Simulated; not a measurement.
Ti2CO2:
```yaml
crystal:
  lattice:
    - [3.01398, 0.00000, 0.00000]
    - [-1.50699, 2.61018, 0.00000]
    - [0.00000, 0.00000, 35.00000]
  atoms:
    - { symbol: O, position: [0.33333, 0.66667, 0.43718] }
    - { symbol: Ti, position: [0.66667, 0.33333, 0.46274] }
    - { symbol: C, position: [0.00000, 0.00000, 0.50000] }
    - { symbol: Ti, position: [0.33333, 0.66667, 0.53726] }
    - { symbol: O, position: [0.66667, 0.33333, 0.56282] }
```
The layer is periodic in x and y and isolated along z.

In-plane strain on the r²SCAN+D4-relaxed layer, atoms relaxed; r²SCAN+D4 (plane waves, PAW). Band edges on the k-mesh, from the upper vacuum level. Strained cells keep their symmetry and size, so buckling under compression is not allowed; words on stability below refer to the unstrained layer.

| strain x / y (%) | ΔE (meV/atom) | tension xx (N/m) | tension yy (N/m) | thickness (Å) | VBM (eV) | CBM (eV) |
|---|---|---|---|---|---|---|
| -4 / -4 | 64.8 | -17.83 | -17.83 | 4.54 | -6.03 | -5.90 |
| -2 / -2 | [?] | [?] | [?] | [?] | [?] | [?] |
| -1 / 0 | 1.5 | -3.00 | -0.91 | 4.42 | -5.93 | -5.49 |
| 0 / 0 | 0.0 | 0.01 | 0.01 | 4.40 | -5.93 | -5.39 |
| 1 / 0 | 1.4 | 2.86 | 0.90 | 4.38 | -5.90 | -5.35 |
| 2 / 2 | 14.6 | 7.12 | 7.12 | 4.33 | -5.87 | -5.18 |
| 4 / 4 | [?] | [?] | [?] | [?] | [?] | [?] |

Task: What belongs in the gaps?

Result: 
- 4 / 4, ΔE (meV/atom): 56.0
- 4 / 4, tension xx (N/m): 13.17
- 4 / 4, tension yy (N/m): 13.17
- 4 / 4, thickness (Å): 4.26
- 4 / 4, VBM (eV): -5.82
- 4 / 4, CBM (eV): -5.05
- -2 / -2, ΔE (meV/atom): 15.6
- -2 / -2, tension xx (N/m): -8.26
- -2 / -2, tension yy (N/m): -8.26
- -2 / -2, thickness (Å): 4.47
- -2 / -2, VBM (eV): -5.99
- -2 / -2, CBM (eV): -5.63

Space group P-3m1 (M2XT2 MXene (fcc sites)-type). The layer was typed in or built on a layer type; whether it exists free-standing was not checked. The cell was relaxed with r²SCAN+D4 under the symmetry of its start; whether a distortion lowers the energy is not shown. The run is not spin-polarised.

Potentials: the later of the program's two PAW sets.
